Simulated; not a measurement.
A starting guess for Cu:

```
CELL_PARAMETERS angstrom
      0.00000     1.80500     1.80500
      1.80500     0.00000     1.80500
      1.80500     1.80500     0.00000
ATOMIC_POSITIONS crystal
  Cu 0.00000 0.00000 0.00000
```

**Question.** What pressure does DFT-PBE with PAW potentials find here?

**Answer.** 2.5 GPa.

**Question.** Cell and atoms are relaxed under the start's symmetry. What changes?

**Answer.** The volume grows by 1.7 % and the energy changes by -2 meV/atom; space group Fm-3m. Structure at the end of this first relaxation, on a 16×16×16 k-mesh:
```
CELL_PARAMETERS angstrom
      0.00000     1.81512     1.81512
      1.81512     0.00000     1.81512
      1.81512     1.81512     0.00000
ATOMIC_POSITIONS crystal
  Cu 0.00000 0.00000 0.00000
```

The cell was relaxed with PBE under the symmetry of its start. The run is not spin-polarised.

Potentials: the later of the program's two PAW sets.
